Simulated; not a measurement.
## Does relaxation matter for the field gradients of ZnS with Cd replacing Zn?

Start: a supercell of ZnS (wurtzite type, P6_3mc) built from an entry of the Crystallography Open Database (COD), with all atoms left at the host's positions.

Space group P3m1 (No. 156); a = 7.6220, c = 12.4680 Å, γ = 120.00°.

| site | Wyckoff | site symmetry | x | y | z |
| --- | --- | --- | --- | --- | --- |
| Cd | 1a | 3m. | 0.0000 | 0.0000 | 0.0000 |
| Zn2 | 1a | 3m. | 0.0000 | 0.0000 | 0.5000 |
| Zn3 | 3d | .m. | 0.0000 | 0.5000 | 0.0000 |
| Zn4 | 3d | .m. | 0.0000 | 0.5000 | 0.5000 |
| Zn9 | 3d | .m. | 0.1667 | 0.8333 | 0.2500 |
| Zn10 | 3d | .m. | 0.1667 | 0.8333 | 0.7500 |
| Zn15 | 1c | 3m. | 0.6667 | 0.3333 | 0.2500 |
| Zn16 | 1c | 3m. | 0.6667 | 0.3333 | 0.7500 |
| S17 | 1a | 3m. | 0.0000 | 0.0000 | 0.1925 |
| S18 | 1a | 3m. | 0.0000 | 0.0000 | 0.6925 |
| S19 | 3d | .m. | 0.0000 | 0.5000 | 0.1925 |
| S20 | 3d | .m. | 0.0000 | 0.5000 | 0.6925 |
| S25 | 3d | .m. | 0.1667 | 0.8333 | 0.4425 |
| S26 | 3d | .m. | 0.1667 | 0.8333 | 0.9425 |
| S31 | 1c | 3m. | 0.6667 | 0.3333 | 0.4425 |
| S32 | 1c | 3m. | 0.6667 | 0.3333 | 0.9425 |

One atom of each set is listed.

The numbers come from a DFT calculation (PBE, plane waves and PAW, scalar-relativistic, 420 eV cutoff, Γ-centred 3×3×2 k-points, Fermi–Dirac smearing 0.01 eV).

The largest force at the start is 2.2 eV/Å. Relaxing the ions at fixed cell moves them by 0.147 Å at most (atom 30, S) and 0.064 Å rms.

```json
{"site": "Cd", "moved (Å)": "0.063", "first shell before": "4 S at 2.31–2.40 Å", "first shell after": "4 S at 2.47–2.48 Å", "V_zz before (10²¹ V/m²)": "4.39", "η before": "0.00"}
{"site": "Zn2", "moved (Å)": "0.030", "first shell before": "4 S at 2.31–2.40 Å", "first shell after": "4 S at 2.33–2.34 Å", "V_zz before (10²¹ V/m²)": "1.88", "η before": "0.00"}
{"site": "Zn3", "moved (Å)": "0.033", "first shell before": "4 S at 2.31–2.40 Å", "first shell after": "4 S at 2.31–2.33 Å", "V_zz before (10²¹ V/m²)": "1.89", "η before": "0.00"}
{"site": "Zn4", "moved (Å)": "0.033", "first shell before": "4 S at 2.31–2.40 Å", "first shell after": "4 S at 2.32–2.33 Å", "V_zz before (10²¹ V/m²)": "1.81", "η before": "0.00"}
{"site": "Zn9", "moved (Å)": "0.074", "first shell before": "4 S at 2.31–2.40 Å", "first shell after": "4 S at 2.32–2.33 Å", "V_zz before (10²¹ V/m²)": "1.79", "η before": "0.05"}
{"site": "Zn10", "moved (Å)": "0.019", "first shell before": "4 S at 2.31–2.40 Å", "first shell after": "4 S at 2.32–2.33 Å", "V_zz before (10²¹ V/m²)": "1.80", "η before": "0.00"}
{"site": "Zn15", "moved (Å)": "0.023", "first shell before": "4 S at 2.31–2.40 Å", "first shell after": "4 S at 2.33 Å", "V_zz before (10²¹ V/m²)": "1.79", "η before": "0.00"}
{"site": "Zn16", "moved (Å)": "0.043", "first shell before": "4 S at 2.31–2.40 Å", "first shell after": "4 S at 2.33–2.34 Å", "V_zz before (10²¹ V/m²)": "1.86", "η before": "0.00"}
{"site": "S17", "moved (Å)": "0.143", "first shell before": "3 Zn at 2.31 Å, 1 Cd at 2.40 Å", "first shell after": "3 Zn at 2.32 Å, 1 Cd at 2.48 Å", "V_zz before (10²¹ V/m²)": "-1.77", "η before": "0.00"}
{"site": "S18", "moved (Å)": "0.035", "first shell before": "4 Zn at 2.31–2.40 Å", "first shell after": "4 Zn at 2.33–2.34 Å", "V_zz before (10²¹ V/m²)": "-0.51", "η before": "0.00"}
{"site": "S19", "moved (Å)": "0.033", "first shell before": "4 Zn at 2.31–2.40 Å", "first shell after": "4 Zn at 2.33 Å", "V_zz before (10²¹ V/m²)": "-0.62", "η before": "0.15"}
{"site": "S20", "moved (Å)": "0.051", "first shell before": "4 Zn at 2.31–2.40 Å", "first shell after": "4 Zn at 2.32–2.33 Å", "V_zz before (10²¹ V/m²)": "-0.59", "η before": "0.04"}
{"site": "S25", "moved (Å)": "0.011", "first shell before": "4 Zn at 2.31–2.40 Å", "first shell after": "4 Zn at 2.32–2.33 Å", "V_zz before (10²¹ V/m²)": "-0.59", "η before": "0.00"}
{"site": "S26", "moved (Å)": "0.147", "first shell before": "3 Zn at 2.31–2.40 Å, 1 Cd at 2.31 Å", "first shell after": "3 Zn at 2.31–2.32 Å, 1 Cd at 2.47 Å", "V_zz before (10²¹ V/m²)": "-1.18", "η before": "0.58"}
{"site": "S31", "moved (Å)": "0.049", "first shell before": "4 Zn at 2.31–2.40 Å", "first shell after": "4 Zn at 2.33 Å", "V_zz before (10²¹ V/m²)": "-0.57", "η before": "0.00"}
{"site": "S32", "moved (Å)": "0.021", "first shell before": "4 Zn at 2.31–2.40 Å", "first shell after": "4 Zn at 2.33–2.34 Å", "V_zz before (10²¹ V/m²)": "-0.64", "η before": "0.00"}
```

Problem. What are V_zz and η after the relaxation?

Solution. 

| site | V_zz after | η after | change of V_zz |
| --- | --- | --- | --- |
| Cd | -0.18 | 0.00 | -4.57 |
| Zn2 | 0.054 | 0.00 | -1.83 |
| Zn3 | -0.91 | 0.57 | – |
| Zn4 | -0.17 | 0.31 | -1.98 |
| Zn9 | -0.58 | 0.26 | – |
| Zn10 | 0.42 | 0.06 | – |
| Zn15 | -0.079 | 0.00 | -1.87 |
| Zn16 | -0.10 | 0.00 | -1.96 |
| S17 | -0.88 | 0.00 | +0.89 |
| S18 | -0.038 | 0.00 | +0.47 |
| S19 | 0.51 | 0.21 | +1.13 |
| S20 | 0.28 | 0.75 | – |
| S25 | -0.58 | 0.47 | +0.01 |
| S26 | -1.76 | 0.49 | -0.58 |
| S31 | 0.23 | 0.00 | +0.80 |
| S32 | 0.34 | 0.00 | +0.98 |

The largest change of V_zz along a kept axis is on Cd, from 4.39 to -0.18. In per cent, |V_zz| changes by -97 on Zn, -93 to +49 on S (all sites that start above 0.5, bar those whose gradient vanishes or changes sign or whose main axis turns by over 40°). Where |V_zz| stays above 0.1 and the axes keep their order, η moves most on S25, from 0.00 to 0.47. On S26 V_xx and V_yy change places (or their axes turn by over 50°), so the two values of η hide a larger change. V_zz changes sign on Cd (same axis), Zn16 (same axis), Zn4 (same axis), Zn15 (same axis), S32 (same axis), S19 (axis turned by 28°), S31 (same axis). On Zn3, Zn10, Zn9, S20 the largest principal value lies along another axis in the second run, so the two V_zz can't be compared directly. The host's own positions weren't relaxed first, so part of the change far from the defect can be the host's relaxation.

The defect repeats with the cell of 32 atoms, so it feels its images: sites between two images don't show the values beside a lone defect, and zeros or small values of η there can come from the images' arrangement. S and Zn carry a gradient in the pure host already, so the values there aren't the defect's effect alone. Without spin–orbit coupling (the program notes it for Cd) the gradients can shift by some per cent, and by up to a factor of two, as the program warns.
Before: The neighbours have not yet relaxed around the defect (largest force 2.2 eV/Å), so a real crystal will differ.
After: The relaxation keeps the site symmetry 3m of the start, so the impurity can move only along its axis; a start off the site could end lower.

Run times: of two timed runs behind this (inputs of 32 atoms), the shorter took 2 min of wall time and the longer 7 min, on one thread of AMD EPYC 7R43 (Zen 3). Launch command: `dft run input.yaml --threads 1 --pin off --max-ram 3072MiB --backend cpu --events-out ev --progress --plain --runs-dir out`. The machines were shared, so the times are rough. The program was a development build.
